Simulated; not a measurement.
WSe₂ (P6_3/mmc), relaxed with LDA (plane waves, PAW): a = 3.2500 Å, b = 3.2500 Å, c = 12.8190 Å, α = 90.00°, β = 90.00°, γ = 120.00°.

gap (eV): 0.86
ΔH_f (eV/atom): -0.61
K_Hill (GPa): 54.3
G_Hill (GPa): 42.9
ε∞: 12.9
ε0: 13.1
highest Γ mode, no LO–TO term (cm⁻¹): 310
electron conductivity mass (mₑ): 0.43
Θ_D (K): 256

**Question.** The same phase is relaxed and computed with r²SCAN+D4 in the same code. What are the cell and these values now?

**Answer.** a = 3.3022 Å, b = 3.3022 Å, c = 13.2246 Å, α = 90.00°, β = 90.00°, γ = 120.00°.

- gap (eV): 1.17
- ΔH_f (eV/atom): -0.62
- K_Hill (GPa): 49.0
- G_Hill (GPa): 35.9
- ε∞: 11.6
- ε0: 11.7
- highest Γ mode, no LO–TO term (cm⁻¹): 310
- electron conductivity mass (mₑ): 0.50
- Θ_D (K): 238

WSe2, P6_3/mmc (W on 2c, Se on 4f), is a stack of weakly bound layers. LDA ran without a dispersion correction: it does bind the layers, but not through a description of dispersion. All cells were relaxed under the symmetry of their starts (and spin orders); stability against distortions was not tested throughout. Named crystals with no word on spin ran without spin polarisation. Scalar-relativistic: spin–orbit coupling is off unless named, which matters more the heavier the elements.

Potentials: the earlier of the program's two PAW sets. The files were generated under PBE; for other functionals the program regenerates the frozen cores, and for LDA and PBEsol the local potential too.

The program is a plane-wave DFT code.

Formation energies count from the lowest solids of the elements computed at the same level, not from gases.
